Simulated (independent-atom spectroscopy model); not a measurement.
Simulated ion backscattering from a thin film (Rutherford cross sections with L'Ecuyer screening, mean atomic weights, no energy loss or resonances); ideal resolution, and atoms about as light as the ion give no peak. Conditions: 2 MeV ⁷Li ions, scattering angle 170°.

Task: Which composition gives this spectrum?

| energy (keV) | relative intensity |
| --- | --- |
| 827 | 15.9 |
| 1361 | 9.8 |
| 1544 | 21.2 |
| 1641 | 100.0 |

In this model the signal per atom, relative to the largest, is 0.0681 for the peak at 827, 0.293 for the peak at 1361, 0.635 for the peak at 1544, 1.00 for the peak at 1641.

A. Pr₂Ag₃Ge₃S₅
B. Pr₃Ag₂Ge₂S₈
C. Pr₂Ag₂GeS₅
D. Pr₃AgGeS₇

Result: D. Assignments: 827 S, 1361 Ge, 1544 Ag, 1641 Pr. Intensity over signal per atom gives S 15.9/0.0681 ≈ 230, Ge 9.8/0.293 ≈ 33, Ag 21.2/0.635 ≈ 33, Pr 100.0/1.00 ≈ 100, in the ratio 7 : 1 : 1 : 3.
